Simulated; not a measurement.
# From formation energies to a reaction energy: TaGa5

Computed with an electronic-structure code, DFT PBE, scalar-relativistic, plane waves, PAW. Settings: cutoff 420 eV, Γ-centred meshes spaced at most about 0.3 Å⁻¹, and about 0.25 Å⁻¹ or finer for metals (2π included), Gaussian smearing. No spin polarisation.

Formation energies are uncorrected and refer to the elements' standard structures at the same level.

Temperature and zero-point effects are left out. These runs have no spin–orbit coupling, which can matter for Ta.

A trial structure of TaGa5 (reached from: SmNi5 type (P6/mmm); relaxed: space group P6/mmm (No. 191), a = 5.076 Å, c = 4.918 Å) has a formation energy of 0.467 eV/atom. At its composition the lowest mixture among the elements and 3 reference phases computed alike (others may be missing) consists of these:

```
         phase   source  ΔE_f (eV/atom)
    Ga (solid)  element          -0.001
TaGa3 (I4/mmm)      COD          -0.163
```

The lowest database cell of Ga (-0.001) lies slightly below the reference, hence the non-zero entry.

**Question.** Write the balanced decomposition and find its energy per atom, per formula unit and per mole of formula units.

**Answer.** Balancing Ta and Ga gives TaGa5 → 2 Ga + TaGa3. The left side holds 6 atoms, and the products take 2/6 (Ga) and 4/6 (TaGa3) of them. The mixture therefore lies at 2/6 × (-0.001) + 4/6 × (-0.163) = -0.109 eV/atom. The reaction energy is -0.109 − (0.467) = -0.576 eV/atom. Times 6 atoms that is -3.456 eV per TaGa5, and times 96.485 it is -333 kJ per mole of TaGa5. Decomposition is downhill, so the trial structure is unstable against this mixture.
